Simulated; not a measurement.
With r²SCAN in a plane-wave PAW code, Nd2HgS4 in the spinel structure (Fd-3m) relaxes to a = 11.542 Å. Nd has 6 nearest neighbours from 2.82 Å (octahedral); Hg has 4 nearest neighbours from 2.62 Å (tetrahedral).

The Kohn–Sham gap is 0.83 eV (smallest direct gap 0.84 eV). The valence maximum lies at L and the conduction minimum at Γ. The electron mass is 0.17 mₑ (isotropic). The magnetic state found is ferromagnetic. The net moment is 0.86 μB per atom.

Bader charges are Nd +1.86, Hg +0.69, S -1.10 e.

The start of the workflow was typed in or built on a structure type; neither database checked (COD, Materials Project) lists it. Its standing as an ambient phase is unchecked. The r²SCAN relaxation kept the symmetry of its start; its stability against distortions is not shown here. Magnetic state: ferromagnetic, chosen from 2 collinear starts compared on coarse meshes (ties went to the first, and starts can fall back to one state), not a proven ground state. The 4f shell is in the valence, and the state reached may lie above the lowest one. Other orbital occupations within this spin state were not tried. No Hubbard U is applied. Scalar-relativistic: spin–orbit coupling is off unless named, which matters more the heavier the elements.

Potentials: the later of the program's two PAW sets.
